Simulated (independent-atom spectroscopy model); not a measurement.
**Photoelectron survey of CaZn**

Material: CaZn, density 3.343 g/cm³ (from a DFT-relaxed cell). Peak areas are calculated for a homogeneous solid (computed cross sections, dipole angular factors, TPP-2M paths, tabulated binding energies of the elements, no chemical shifts). The TPP-2M gap parameter is set to 0, which shortens the paths if the solid is an insulator. Listed are full shells bound by more than 14 eV, with kinetic energy above 150 eV and area above 1 % of the strongest (a doublet is listed only if both partners pass the cuts on binding and kinetic energy, and then whole if its stronger partner passes 1 %); Auger lines and the 2s levels of N, O and F are left out, and shallow levels are bands in real solids.

Input settings:

```yaml
task: "xps"
elements: ["Ca", "Zn"]
counts: [1, 1]
density: 3.343   # g/cm^3
photon_energy: 1253.6   # eV
source_analyser_angle: 54.7   # deg
valence_electrons: 14
tpp_gap_parameter: 0.0   # eV
```

Conditions: photon energy 1253.6 eV, 54.7° between source and analyser.

```
binding energy (eV)  assignment  relative intensity
               25.4       Ca 3p                 9.0
               44.3       Ca 3s                 5.5
               88.6    Zn 3p3/2                29.8
               91.4    Zn 3p1/2                15.4
              139.8       Zn 3s                14.8
              346.2    Ca 2p3/2                47.8
              349.7    Ca 2p1/2                24.5
              438.4       Ca 2s                29.7
             1021.8    Zn 2p3/2               100.0
             1044.9    Zn 2p1/2                48.2
```
